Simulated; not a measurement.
# AuCu3-type RaSi3

Level of theory: DFT, PBEsol, scalar-relativistic, no spin polarisation; plane waves to 600 eV with PAW datasets, Γ-centred 8×8×8 mesh, 0.05 eV Gaussian smearing; PAW files: the program's generated set soft_2.

```yaml
crystal:
  lattice:
    - [4.54610, 0.00000, 0.00000]
    - [0.00000, 4.54610, 0.00000]
    - [0.00000, 0.00000, 4.54610]
  atoms:
    - { symbol: Ra, position: [0.00000, 0.00000, 0.00000] }
    - { symbol: Si, position: [0.00000, 0.50000, 0.50000] }
    - { symbol: Si, position: [0.50000, 0.50000, 0.00000] }
    - { symbol: Si, position: [0.50000, 0.00000, 0.50000] }
```

The structure was built from a prototype; whether the compound forms in it isn't claimed.

The cell above was scaled in volume, its shape and atoms being fixed by the lattice's symmetry. Energies are counted from the cell above.

```tsv
V (Å³/atom)	ΔE (meV/atom)	P (GPa)
22.55	6.9	2.4
23.02	1.7	1.1
23.49	0.0	0.0
23.96	1.5	-1.0
24.43	5.9	-2.0
```

(1) What do the points give for the equilibrium volume, the bulk modulus and its pressure derivative (third-order Birch–Murnaghan)?

Answer:

(1) V0 = 23.49 Å³/atom, B0 = 54 GPa, B0′ = 4.1.

B0·V0 = 54.3 GPa × 23.49 Å³ = 7.96 eV/atom sets the scale: near the minimum ΔE ≈ ½ B0 V0 x², with x = V/V0 − 1, and a pressure of 0.5 GPa squeezes the volume by about 1 %. At the ends of the curve: x = −4.0 % predicts 6.4 meV/atom and the run gives 6.9; x = +4.0 % predicts 6.3 meV/atom and the run gives 5.9. Compression costs more and expansion less than the parabola says, since the crystal stiffens as it shrinks; B0′ measures that.

Spin–orbit coupling, which matters for such heavy elements, is left out. The run is a metal.

Timing: 5 of the runs behind this (PBEsol single point; inputs of 4 atoms) needed 2.2 to 10 s of wall time each (median 2.4 s), on 4 threads of Arm Neoverse V1. Launch command: `dft run input.yaml --threads 4 --pin off --max-ram 4096MiB --backend cpu --events-out ev --progress --plain --runs-dir out`. The hosts were shared, and the program was a development build.
